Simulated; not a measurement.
PtSe₂:
```yaml
crystal:
  lattice:
    - [5.73743, 0.00000, 0.00000]
    - [0.00000, 5.90471, 0.00000]
    - [0.00000, 0.00000, 29.00000]
  atoms:
    - { symbol: Pt, position: [0.00000, 0.00000, 0.50000] }
    - { symbol: Pt, position: [0.50000, 0.50000, 0.50000] }
    - { symbol: Se, position: [0.11265, 0.37809, 0.47416] }
    - { symbol: Se, position: [0.88735, 0.62191, 0.52584] }
    - { symbol: Se, position: [0.38735, 0.87809, 0.47416] }
    - { symbol: Se, position: [0.61265, 0.12191, 0.52584] }
```
Free-standing layer in the xy plane with vacuum along z and no interaction between images.

Relaxed with PBE.

Task: All from PBE in a plane-wave PAW code, unless another level is named. Give the electron effective mass with spin–orbit coupling, in the valley on the Y–Γ line, 38 % of the way from Y.

Result: 1.2 along x, 0.44 along y (mₑ).

Task: Predict the ionisation potential (Kohn–Sham).

Result: 5.49 eV.

Task: And the electron affinity (Kohn–Sham)?

Result: 3.96 eV.

Space group P2_1/c (puckered pentagonal (PdSe2)-type). The layer was typed in or built on a layer type; whether it exists free-standing was not checked. The PBE relaxation kept the symmetry of its start; its stability against distortions is not shown here. No spin polarisation was allowed. Scalar-relativistic: spin–orbit coupling is off unless named, which matters more the heavier the elements.

Potentials: the later of the program's two PAW sets.

Edges and masses are those of Kohn–Sham bands, whose gap is no quasiparticle gap.
